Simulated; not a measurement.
Simulated powder pattern, Cu Kα, λ = 1.54184 Å (kinematic, ideal powder, no thermal factors, no anomalous dispersion; the 30 strongest lines at most, above 1 %, up to 2θ = 90°):

```json
[
 {"2θ (°)": "30.68", "I/Imax (%)": "44"},
 {"2θ (°)": "43.94", "I/Imax (%)": "100"},
 {"2θ (°)": "54.55", "I/Imax (%)": "11"},
 {"2θ (°)": "63.89", "I/Imax (%)": "16"},
 {"2θ (°)": "72.54", "I/Imax (%)": "14"},
 {"2θ (°)": "80.79", "I/Imax (%)": "32"}
]
```

The pattern belongs to a structure relaxed with r²SCAN (plane waves, PAW).

Q: Which of these materials gives this?
(A) TiSi2, Cmcm (Ti on 4c, Si on 4c, Si on 4c)
(B) SiRu, CsCl type
(C) CoSi2, fluorite or antifluorite type
(D) Si2W, MoSi2 or CaC2 type

A: B, SiRu, CsCl type

Q: Give the lattice parameters.

A: a = 2.914 Å.

Space group Pm-3m (CsCl type). The workflow started from a Materials Project entry (that database holds measured and hypothetical structures alike); the Crystallography Open Database copy checked does not list it. Its standing as an ambient phase is unchecked. The r²SCAN relaxation kept the symmetry of its start; whether a distortion lowers the energy is not shown. No spin polarisation was allowed.

Potentials: the earlier of the program's two PAW sets.
